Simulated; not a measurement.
How far is this CsAgAs from the hull?

Level of theory: DFT PBE, scalar-relativistic, plane waves, PAW. Settings: cutoff 420 eV, Γ-centred meshes spaced at most about 0.3 Å⁻¹, and about 0.25 Å⁻¹ or finer for metals (2π included), Gaussian smearing. No spin polarisation.

Energies over the elements count from the elements' standard structures at the same level, with no fitted energy shifts.

These are static total energies at zero pressure. The reference form of As is held partly by dispersion forces, which this level lacks.

The competitors are the elements and 6 reference phases of this chemical system (from databases or known types: Ag3As, Cs2As3, Cs3As, Cs3As11, Cs3As7, CsAs), relaxed at the same level; other known phases may be missing.

The candidate was reached from: KCuTe type (P6_3/mmc).

```cif
data_structure
_symmetry_space_group_name_H-M 'P 1'
_symmetry_Int_Tables_number 1
_cell_length_a 4.4593
_cell_length_b 4.4593
_cell_length_c 11.7312
_cell_angle_alpha 90.000
_cell_angle_beta 90.000
_cell_angle_gamma 120.000
_cell_volume 202.02
loop_
_atom_site_label
_atom_site_type_symbol
_atom_site_fract_x
_atom_site_fract_y
_atom_site_fract_z
_atom_site_occupancy
Cs1 Cs 0.00000 0.00000 0.00000 1
Cs2 Cs 0.00000 0.00000 0.50000 1
Ag1 Ag 0.33333 0.66667 0.25000 1
Ag2 Ag 0.66667 0.33333 0.75000 1
As1 As 0.33333 0.66667 0.75000 1
As2 As 0.66667 0.33333 0.25000 1
```

Problem. Is it stable, and against what?

Solution. Not stable. Its formation energy is -0.176 eV/atom. The lowest competing mixture at this composition is this:

```tsv
phase	space group	source	share of atoms	ΔE_f (eV/atom)
Ag	-	element	0.3333	-0.0048
CsAs	P-62m (No. 189)	COD	0.6667	-0.419
```

The lowest database cell of Ag (-0.0048) lies slightly below the reference, hence the non-zero entry.

The mixture lies at -0.281 eV/atom, and the candidate lies 105 meV/atom above it. The candidate matches no cell in the subsets of the Crystallography Open Database and the Materials Project at hand. It is metastable at best. Whether it is a true minimum wasn't tested by phonons.
